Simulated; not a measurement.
### Question
Each is relaxed and computed with plane-wave PAW r²SCAN. Which is the only metal?
A) SiGe, Pmma (Si on 2e, Ge on 2f)
B) SiO2, I4/mmm (Si on 8h, O on 8f, O on 8i)
C) SnF4, I4/mmm (Sn on 2a, F on 4e, F on 4c)
D) SrGe2Ir2, I4/mmm (Sr on 2a, Ge on 4e, Ir on 4d)

### Answer
D, SrGe2Ir2, I4/mmm (Sr on 2a, Ge on 4e, Ir on 4d). SrGe2Ir2: metal; SnF4: gap 4.20 eV (indirect); SiGe: gap 0.58 eV (indirect); SiO2: gap 6.08 eV. Typed or built starts, not in the databases checked: SiGe, Pmma (Si on 2e, Ge on 2f). Not the usual ambient phase: SiO2, I4/mmm (Si on 8h, O on 8f, O on 8i). Standing as an ambient phase not checked: SrGe2Ir2, I4/mmm (Sr on 2a, Ge on 4e, Ir on 4d); SnF4, I4/mmm (Sn on 2a, F on 4e, F on 4c). Weakly bound layers, chains or molecules computed without a dispersion correction, so cells and soft constants are ill determined: SnF4, I4/mmm (Sn on 2a, F on 4e, F on 4c). Unstable at this level: SiO2, I4/mmm (Si on 8h, O on 8f, O on 8i). All cells were relaxed under the symmetry of their starts (and spin orders); stability against distortions was not tested throughout. Rows with no word on spin ran without spin polarisation. Spin–orbit coupling is left out wherever it is not named.

Potentials: the later of the program's two PAW sets.
